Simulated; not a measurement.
**BF: settings compared**

Launch command:

```bash
dft run input.yaml --threads 1 --pin off --max-ram 2560MiB --backend cpu --events-out ev --progress --plain --runs-dir out
```

Input:

```yaml
crystal:
  lattice:
    - [0.0, 2.076743, 2.076743]
    - [2.076743, 0.0, 2.076743]
    - [2.076743, 2.076743, 0.0]
  atoms:
    - { symbol: F, position: [0.0, 0.0, 0.0] }
    - { symbol: B, position: [0.5, 0.5, 0.5] }
  symmetry: { tolerance: 0.0003 }
kpoints:
  mp_grid: { grid: [7, 7, 7], shift: [0, 0, 0] }
magnetization:
  spin_polarized: false
scf:
  occupations: { method: cold, width: 0.0519 }
hamiltonian:
  pseudopotentials: { kind: paw }
  xc: pbe
basis:
  ecutwfc: 420
output:
  forces: true
  stress: true
  eigenvalues: true
  write_density: true
  write_potential: true
  elf: true
  volumetric_format: npy
```

Origin of the cell: a known structure type with other elements, at an estimated volume, so it need not be a known compound.

Output of this run (shortened):

```
Pseudopotentials: kind: paw
Pseudopotential: F, paw, valence charge 7, recommended cutoff 420 eV (normal), F.paw
Pseudopotential: B, paw, valence charge 3, recommended cutoff 420 eV (normal), B.paw
Functional definition: PBE
  exchange = pbe_x(kappa = kappa, mu = beta*pi^2/3)
  correlation = pbe_c(beta = beta)
Crystal: 2 atoms, lattice volume = 17.913 Å³
Basis set: ecut = 420 eV, 339 PW (Γ), exchange–correlation on 40×40×40 points (8 copies of the dense FFT grid, shifted against one another)
Bands: 9, of which v1, the nominal top of the filled ones, is band 5 counted from 1 (4 counted from 0)
Symmetry: 48 space group operations
Space group: Fm-3m (ITA 225), of the structure as read, at distance tolerance 7.8e-4 Å
k-points: 20 of 343
[… 4 lines left out …]
Initial density: superposition of atomic densities (neutral atoms: chi_scale 0, normalization atom), corrected by the library's trained network
Functional: x = pbe(κ = 0.804, μ = 0.219515), c = pbe(β = 0.066725)
SCF iter   1: F=—  HF=-958.982042 eV  Δρ=3.92e-3  dr2=1.93e-3
SCF iter   2: F=—  HF=-958.982552 eV  S|Δr|=    0.00e0  Δρ=2.18e-3  dr2=6.42e-4
SCF iter   3: F=—  HF=-958.983076 eV  S|Δr|=    0.00e0  Δρ=4.18e-4  dr2=1.68e-5
SCF iter   4: F=—  HF=-958.983079 eV  S|Δr|=    0.00e0  Δρ=8.37e-5  dr2=5.18e-7
SCF iter   5: F=-958.983079 eV  HF=-958.983079 eV  S|Δr|=    0.00e0  Δρ=1.02e-5  dr2=1.27e-8
WARN: on these k-points the computed levels leave a gap of 0.1293 eV at the electron count, 2.5 widths of the cold smearing (0.0519 eV); against the step filling of these same bands (every le […]
SCF 1 converged in 5 iterations: F = -958.983079 eV  dr2 = 1.27e-8
SCF converged after 5 iterations
Stability not checked: this state was not tested for a lower state beside it, because cold or Methfessel-Paxton smearing, or corrected tetrahedra, fill the levels in a way that the test cannot read (fill_not_monotonic; […]
Free energy (F): -958.983079 eV
Harris-Foulkes:  -958.983079 eV  (|F-HF|=8.98e-9)
Internal energy: -958.983616 eV  (E = F + TS)
E sigma→0 (E₀):  -958.983258 eV
Entropy (-TS):   0.000538 eV (0.269 meV/atom)
Fermi energy:    7.793546 eV
--- Per-component energies (eV) ---
  E_band       = -27.245852
  E_kinetic    = 241.485613
  E_local      = -573.391374  (includes V_loc(G=0)·N_el)
  E_nonlocal   = 91.379731
  E_hartree    = 208.554865
  E_xc         = -108.776466
  E_vxc        = -136.358652  (∫ρ·V_xc dr)
  E_paw        = -277.940427  (= ΣΔE_a)
  E_vpaw       = -67.476043  (= ΣTr[D̂ρ^β])
  E_aug_tail   = 0.002008  (compensation charges beyond the density's cutoff)
  E_ewald      = -540.297566
  E_smearing   = 0.000538  (= −TS)
  Σ components = -958.983079   (vs F -958.983079, Δ=0.00e0)
--- Forces (eV/Å), atoms counted from 1 ---
  atom   1  F     -0.000000     0.000000    -0.000000
  atom   2  B      0.000000    -0.000000     0.000000
  max |Σ_I F_I| component: 0.0 eV/Å
--- Stress (GPa, compression-positive) ---
       32.363770      -0.000000      -0.000000
       -0.000000      32.363770       0.000000
        0.000000      -0.000000      32.363770
  P = ⅓ Tr σ = 32.3638 GPa (323.638 kbar)
```

The same input was run again with these changes:

1. `scf.convergence.dr2_threshold` default → 1.0e-11; `hamiltonian.xc` pbe → rpbe
2. `scf.occupations.width` 0.0519 → 0.025
3. `scf.eigensolver.kind` default → davidson
4. `kpoints.mp_grid.grid` [7, 7, 7] → [9, 9, 9]

```tsv
run	end	SCF iterations	P (GPa)	max force component (eV/Å)	moment (μB)	ΔE(σ→0) (meV/atom)
base	converged	5	32.36	0.000	–	0
1	converged	7	37.52	0.000	–	–
2	converged	7	32.36	0.000	–	-0.20
3	converged	5	32.36	0.000	–	0.00
4	converged	5	33.51	0.000	–	-15.20
```

Energies are compared only where functional, datasets, charge and starting cell are the same.

Caveats of the base run: the given cell is far from equilibrium, with atoms too close or a volume far off; the k mesh is coarse if the cell is a metal.

Run 1: forces of this functional can be a tenth off on datasets made under PBE.

Time of the base run: 0.88 s on 1 thread of AMD EPYC 7R43 64-Core Processor (Zen 3) (shared host), peak memory 0.31 GiB, from the program's own first density.
